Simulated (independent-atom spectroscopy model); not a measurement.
**Ion backscattering of Tb₂Si₄Mo₃**

Material: Tb₂Si₄Mo₃, density 7.871 g/cm³ (from a DFT-relaxed cell). Calculated for a thin film: kinematic factor at the mean atomic weight, Rutherford cross section in the laboratory frame with L'Ecuyer screening, area = atoms × cross section. Energy loss, isotope splitting and nuclear resonances are left out, resolution is ideal, and atoms about as light as the ion give no peak.

Conditions: 2 MeV ⁷Li ions, scattering angle 120°.

```
energy (keV)  assignment  relative intensity  kinematic factor  cross section (b/sr)
         928          Si                 8.8            0.4641                 0.941
        1605          Mo                62.9            0.8027                  8.98
        1752          Tb               100.0            0.8759                  21.4
```

Task: How do the shares of the listed intensity compare with the atomic fractions?

Result: Tb: 58.2 % of the intensity, 22.2 % of the atoms; Mo: 36.6 % of the intensity, 33.3 % of the atoms; Si: 5.1 % of the intensity, 44.4 % of the atoms. The Rutherford cross section grows roughly as Z².
